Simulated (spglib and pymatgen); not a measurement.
## MoP structure problem

MoP: hexagonal, a = 3.2348 Å, b = 3.2348 Å, c = 3.1823 Å, α = 90.00°, β = 90.00°, γ = 120.00°.

**Question.** Compute d for (013) and (-2 3 1) and their interplanar angle.

**Answer.** d(013) = 0.992 Å, d(-2 3 1) = 1.005 Å, angle between normals 56.7°; both lie in the zone [-4 -3 1].

**Question.** Compute d for (-1 3 3) and (-2 0 3) and their interplanar angle.

**Answer.** d(-1 3 3) = 0.749 Å, d(-2 0 3) = 0.846 Å, angle between normals 61.2°; both lie in the zone [3 -1 2].

**Question.** Give the spacings of the planes (132) and (013) and the angle between them.

**Answer.** d(132) = 0.698 Å, d(013) = 0.992 Å, angle between normals 44.0°; both lie in the zone [7 -3 1].

Coordinates from mp-219 of the Materials Project (computed, not measured). Worked out with spglib and pymatgen to 0.01 Å.
